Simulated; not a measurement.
LiC$_{6}$ in space group P6/mmm (No. 191; Li on 1a, C on 6k) under volume change, DFT-PBEsol with PAW potentials, shape and atoms relaxed at each volume.

```json
[
 {"V (Å³/atom)": "7.644", "E − E(relaxed) (meV/atom)": "16.3", "P (GPa)": "7.48"},
 {"V (Å³/atom)": "7.896", "E − E(relaxed) (meV/atom)": "6.9", "P (GPa)": "4.57"},
 {"V (Å³/atom)": "8.148", "E − E(relaxed) (meV/atom)": "1.6", "P (GPa)": "2.14"},
 {"V (Å³/atom)": "8.400", "E − E(relaxed) (meV/atom)": "0.0", "P (GPa)": "0.01"},
 {"V (Å³/atom)": "8.652", "E − E(relaxed) (meV/atom)": "1.4", "P (GPa)": "-1.78"},
 {"V (Å³/atom)": "8.904", "E − E(relaxed) (meV/atom)": "5.4", "P (GPa)": "-3.26"},
 {"V (Å³/atom)": "9.156", "E − E(relaxed) (meV/atom)": "11.5", "P (GPa)": "-4.42"}
]
```

**Question.** What does a third-order Birch–Murnaghan fit give for V₀, B₀ and B′?

**Answer.** V₀ = 8.40 Å³/atom, B₀ = 63.5 GPa, B′ = 4.7.

The first step of the workflow began from a Materials Project structure, measured or hypothetical; the Crystallography Open Database copy checked does not list it. Whether it is the stable phase at ambient conditions was not checked. The PBEsol relaxation kept the symmetry of its start; its stability against distortions is not shown here.

Potentials: the earlier of the program's two PAW sets. The files were generated under PBE; for other functionals the program regenerates the frozen cores, and for LDA and PBEsol the local potential too.
